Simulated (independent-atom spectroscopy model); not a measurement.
**Microprobe k-ratios of Nb₂PC**

Material: Nb₂PC, density 6.87 g/cm³ (from a DFT-relaxed cell). k-ratios are calculated against notional pure-element standards by Monte Carlo with 8000 tracks; absorption is included, secondary fluorescence is not, and H to Be give no line. Absorption of lines under 1 keV comes from tables that are poor there, so their k-ratios are uncertain by tens of per cent; lines near an edge of the matrix are ill-defined too.

Beam 10 keV at normal incidence, take-off angle 40°.

| line | mass share (%) | k-ratio | k / mass fraction | escaping fraction | mean depth (nm) |
| --- | --- | --- | --- | --- | --- |
| Nb Lα | 81.2 | 0.745 | 0.92 | 0.89 | 120 |
| P Kα | 13.5 | 0.146 | 1.08 | 0.91 | 120 |
| C Kα | 5.2 | 0.0126 | 0.24 | 0.11 | 140 |

Run: 1.8 s of CPU time on 1 thread of Intel(R) Xeon(R) Processor @ 2.60GHz (shared host), peak memory 0.87 GiB. The time includes the standards where they had not yet been cached.
